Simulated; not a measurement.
## Formation energy of ThIn₃ in the TiAl3-type structure

The computed numbers are results of PBEsol, scalar-relativistic (no spin polarisation) in a plane-wave PAW code at 420 eV, 10×10×10 k-mesh, Gaussian smearing of 0.05 eV; PAW files: the program's generated set soft_2.

The start was a prototype's sites filled with these elements. The Crystallography Open Database lists the compound in space group Pm-3m, so this is a trial structure.

It takes space group I4/mmm (No. 139, tetragonal). The conventional cell has a = 4.523 Å, b = 4.523 Å, c = 10.140 Å, α = 90.00°, β = 90.00°, γ = 90.00°. Th (site symmetry 4/mmm) is surrounded by 12 In at 3.20 to 3.40 Å. In (site symmetry 4/mmm) is surrounded by 4 Th at 3.20 Å and 8 In at 3.40 Å. Around In (site symmetry -4m2) lie 8 In at 3.20 to 3.40 Å and 4 Th at 3.40 Å. (Neighbours are counted to 15 % beyond the shortest distance.)

The elements were computed in their standard states with the same datasets, cutoff and functional (metals past bismuth relaxed, though not below 94.5 % of their measured volumes, the rest of the way estimated from pressure and bulk modulus). Total energies depend on the potentials used, so only differences within one code and one set of settings carry meaning.

Energy of the relaxed cell (4 atoms, smearing extrapolated to zero): -29633.464 eV. Elements, in eV/atom: Th -13056.138, In -5525.408.

Task: What is the formation energy?

Result: [-29633.464 − (1 × -13056.138 + 3 × -5525.408)] / 4 = -0.28 eV/atom, or -27 kJ per mole of atoms.

The value is for 0 K, without zero-point energy. A negative value shows stability against the elements alone, not against other compounds or structures.

With 51 valence electrons in the calculation's cell and no magnetic order, the bands, two electrons each, can't all be full or empty: band theory demands a metal. (Only strong correlation, outside this picture, could make a Mott insulator of it.)

For elements this heavy, spin–orbit coupling would shift levels and gaps; it isn't included here.

Wall-clock times with 4 atoms in the input, where recorded: PBEsol fixed-volume relaxation (4 runs), 20 to 29 s each; PBEsol single point, 31 s. They ran on 4 threads (processor not recorded). This isn't a like-for-like benchmark. The program was a development build.
